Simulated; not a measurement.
Method: DFT PBE, scalar-relativistic, plane waves, PAW. All cells share a 420 eV cutoff and Γ-centred k meshes spaced about 0.3 Å⁻¹ or finer (0.25 for metals, 2π included). No spin polarisation.

A search for Si₂Sb₂Te relaxed 24 candidates briefly (structure types from databases with the species swapped, cells proposed by chemical analogy and random cells on Wyckoff sites, of up to 10 atoms) and refined the best few, then tested the leader with random kicks and phonons.

Energies over the elements count from the elements' standard structures at the same level, with no fitted energy shifts.

Q: What did the search find?

A: Space group Cmc2_1 (No. 36), orthorhombic, a = 12.300 Å, b = 7.244 Å, c = 6.865 Å. Si has 1 Te at 2.57 Å and 3 Sb at 2.63–2.66 Å; Sb has 3 Si at 2.63–2.66 Å; around Te lie 2 Si at 2.57 Å. It came from a cell proposed by chemical analogy (Cmc2_1). The next of the refined candidates, in Imm2 (No. 44), is level with it within the noise. Its phonons show no imaginary mode at Γ, the only point computed. With its atoms moved at random it came back. 4 other screened cells within 0.15 eV/atom of the leader went unrefined.

```yaml
crystal:
  lattice:
    - [6.14975, -3.62193, 0.00000]
    - [6.14975, 3.62193, 0.00000]
    - [0.00000, 0.00000, 6.86526]
  atoms:
    - { symbol: Si, position: [0.68094, 0.98076, 0.71282] }
    - { symbol: Si, position: [0.01924, 0.31906, 0.71282] }
    - { symbol: Si, position: [0.98076, 0.68094, 0.21282] }
    - { symbol: Si, position: [0.31906, 0.01924, 0.21282] }
    - { symbol: Sb, position: [0.04484, 0.65691, 0.83055] }
    - { symbol: Sb, position: [0.34309, 0.95516, 0.83055] }
    - { symbol: Sb, position: [0.95516, 0.34309, 0.33055] }
    - { symbol: Sb, position: [0.65691, 0.04484, 0.33055] }
    - { symbol: Te, position: [0.68755, 0.31245, 0.85167] }
    - { symbol: Te, position: [0.31245, 0.68755, 0.35167] }
```

It is the lowest found for this formula, but the separate elements lie lower; larger cells weren't tried. Spin–orbit coupling, which can matter for Sb and Te, is left out. The reference form of Te is held partly by dispersion forces, which this level lacks. The runs of the search kept here took about 180 CPU minutes on Intel(R) Xeon(R) 6975P-C (Granite Rapids), a shared host. Some candidate types were left out of the draw beforehand, so a known form may be missing.
